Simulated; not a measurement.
Cu$_{3}$Au (Cu3Au type)

```
Cu3Au
1.0
    3.73477     0.00000     0.00000
    0.00000     3.73477     0.00000
    0.00000     0.00000     3.73477
Cu Au
3 1
Direct
  0.00000   0.50000   0.50000
  0.50000   0.50000   0.00000
  0.50000   0.00000   0.50000
  0.00000   0.00000   0.00000
```

In this cell atom 1 (Cu, nearest neighbour Cu at 2.641 Å; its periodic images, 3.7 Å or more away, move with it) is moved by s towards the nearest neighbour, unit vector (-0.707, -0.707, 0.000); all other atoms and the cell stay fixed.

Calculation: r2SCAN (plane waves to 500 eV, PAW, scalar-relativistic). k mesh 10×10×10 (Γ-centred), Fermi-Dirac smearing 0.05 eV. Energies are smeared free energies. With partly filled bands, energies and forces of such displacements shift with the k mesh and the smearing. On this mesh the relaxed cell isn't quite at rest: it carries a pressure of -0.2 GPa (compression positive) at the zero of the scan. Cu3Au is run without spin polarisation. Cu3Au was relaxed with its symmetry unable to fall. Spin-orbit coupling is left out, though Au is heavy. ΔE is measured from the undisplaced structure. The last digit holds for this mesh only.

```tsv
s (Å)	ΔE (meV/cell)
-0.260	191.5
-0.208	120.7
-0.156	withheld
-0.104	29.6
-0.052	7.4
0.000	0.0
0.052	7.4
0.104	29.6
0.156	withheld
0.208	120.7
0.260	191.5
```

Fit an even polynomial form (powers 2, 4) to the given rows and predict ΔE at s = -0.156.

Least squares on the 9 given rows: ΔE = (2715)·s² + (1738)·s⁴, in meV/cell with s in Å; root-mean-square residual 0.03 meV/cell. At -0.156 the fit gives 67.1 meV/cell; the calculation gives 67.1 meV/cell, the same to the digits shown. The quadratic term alone would give 66.1 meV/cell.

(For displaced atoms, the force is minus the slope of the energy, and its curvature is a force constant, which sets phonon frequencies.)
